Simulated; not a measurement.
InP in space group P6_3mc (No. 186; In on 2b, P on 2b, In on 2a, P on 2a), the unnamed program at the PBEsol level (PAW). The conduction-band minimum lies at Γ, with 1 equivalent valley. Second derivatives d²E/dk² of the lowest band at one valley (eV·Å²), along Cartesian directions:

| direction | d²E/dk² |
|---|---|
| [100] | 152.7 |
| [010] | 152.7 |
| [001] | 158.6 |
| [110] | 152.7 |
| [101] | 155.7 |
| [011] | 155.7 |

Q: Find the principal effective masses, the density-of-states mass and the conductivity mass.

A: Off-diagonal terms follow from H_xy = H[110] − (H_xx + H_yy)/2, and m*/mₑ = 7.620 eV·Å² over each eigenvalue: 0.048, 0.050, 0.050. One valley's DOS mass (m₁m₂m₃)^(1/3) = 0.049, conductivity mass 3/(Σ 1/mᵢ) = 0.049 mₑ.

Q: What effective density of states Nc follows at 300 K for parabolic valleys?

A: Nc = 2.509e19 × 1 × (0.049)^(3/2) ≈ 2.7e17 cm⁻³.

The start of the workflow was typed in or built on a structure type; the Crystallography Open Database copy checked does not list it. It is not the phase usual at ambient conditions (space group No. 216). Symmetry was held in the PBEsol relaxation; whether a distortion lowers the energy is not shown. Spin–orbit coupling is left out wherever it is not named.

Potentials: the later of the program's two PAW sets.

Edges and masses are those of Kohn–Sham bands, whose gap is no quasiparticle gap.
